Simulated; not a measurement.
NaH (rock salt, Fm-3m) at seven volumes, DFT-LDA with PAW potentials, scaled uniformly. One row is withheld.

```tsv
V (Å³/atom)	P (GPa)	gap on the k-mesh (eV)
11.733	3.09	3.73
12.119	1.90	3.67
12.506	0.88	3.62
12.893	0.00	3.57
13.280	-0.77	3.52
13.667	-1.43	3.48
14.053	?	?
```

### Question
Fit the shown pressures and predict the withheld one.

### Answer
P = (3/2)B₀(x^(7/2) − x^(5/2))[1 + (3/4)(B′ − 4)(x − 1)] with x = (V₀/V)^(2/3). Least squares on the six rows gives V₀ = 12.891 Å³/atom, B₀ = 27.4 GPa, B′ = 3.85. At V = 14.053, x = 0.9441 and P = -2.00 GPa. The run itself gave -2.01 GPa.

### Question
Do the same for the gap.

### Answer
A parabola in y = ln(V/V₀) gives E_g = 3.57 + (-1.6)y + (1)y² eV; at y = 0.0863 that is 3.44 eV. The run gave 3.43 eV.

Symmetry was held in the LDA relaxation; phonons on a q-mesh show no instability.

Potentials: the later of the program's two PAW sets.
